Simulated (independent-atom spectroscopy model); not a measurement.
Simulated: angle-resolved photoelectron peak ratio of a uniform film on a substrate, with effective attenuation lengths from TPP-2M inelastic mean free paths (nominal band gaps) corrected for elastic scattering by the single-scattering albedo, Dirac-Hartree-Slater cross sections, magic-angle geometry in the dipole approximation. Angles are from the surface normal. Film ZrN (6.83 g/cm³) on Si (2.33 g/cm³), photon energy 5414.7 eV, peaks Zr 2p3/2 (film) and Si 1s (substrate).

Attenuation lengths: 4.04 nm for the film peak in the film, 4.47 nm for the substrate peak in the film and 6.42 nm in the substrate.

Q: The model is R = R∞·[1 − exp(−d/(L_f cos θ))]/exp(−d/(L_s cos θ)), with L_f and L_s the lengths of the film and substrate peaks in the film, and R∞ = 1.304 the ratio of the two bulk signals. How thick is the film?

| emission angle (°) | film/substrate ratio |
| --- | --- |
| 0 | 0.180 |
| 10 | 0.183 |
| 20 | 0.193 |
| 30 | 0.210 |
| 40 | 0.239 |
| 45 | 0.261 |
| 50 | 0.289 |
| 55 | 0.328 |

A: d = 0.53 nm. At normal emission 1 − exp(−d/L_f) = 0.123 and exp(−d/L_s) = 0.888, which gives R ≈ 0.180.
